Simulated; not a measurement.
Os:
```yaml
crystal:
  lattice:
    - [2.54032, 0.00000, 0.00000]
    - [-1.27016, 2.19998, 0.00000]
    - [0.00000, 0.00000, 26.00000]
  atoms:
    - { symbol: Os, position: [0.00000, 0.00000, 0.50000] }
```
The run is spin-polarised.
The layer is periodic in x and y and isolated along z.

Relaxed with r²SCAN+D4.

Task: All from r²SCAN+D4 in a plane-wave PAW code, unless another level is named. Give the magnetic order.

Result: ferromagnetic.

Task: What about the net moment?

Result: 0.67 μB per atom.

Space group P6/mmm (flat triangular-type). The layer was typed in or built on a layer type; whether it exists free-standing was not checked. It is flat by the symmetry kept. The r²SCAN+D4 relaxation kept the symmetry of its start; its stability against distortions is not shown here. Magnetic state: ferromagnetic, chosen from 2 collinear starts compared on coarse meshes (ties went to the first, and starts can fall back to one state), not a proven ground state. Other orbital occupations within this spin state were not tried. The pairwise dispersion correction was not fitted to metals. Spin–orbit coupling is left out wherever it is not named.

Potentials: the later of the program's two PAW sets.
